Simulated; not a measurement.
Values for one crystal, relaxed and computed with PBEsol (plane waves, PAW); other levels are named.

```yaml
volume_per_atom: 5.86 Å³
band_gap: 5.04 eV (indirect)
debye_temperature_from_the_elastic_constants: 1900 K
Static dielectric constant ε0 (ions relaxed, cell fixed): 6.82 (xx = yy), 7.02 (zz)
Largest static χ(2) component: 6.7 pm/V
hill_bulk_and_shear_moduli: 386 and 389 GPa
smallest_direct_gap_on_the_standard_path: 7.07 eV
```

Question: Which of these materials gives this?
A) BaCSNCl, P2_1/m (Pearson symbol mP10)
B) AlN, rock salt
C) BN, P6_3mc (Pearson symbol hP12)
D) AlN, wurtzite

Answer: C, BN, P6_3mc (Pearson symbol hP12)

A made-up cell: these elements were put on the sites of a structure type. Its sites differ from those of the usual phase in this space group: another stacking or structure type. The PBEsol relaxation kept the symmetry of its start; of distortions, only those at the zone centre were tested.

Potentials: the later of the program's two PAW sets.
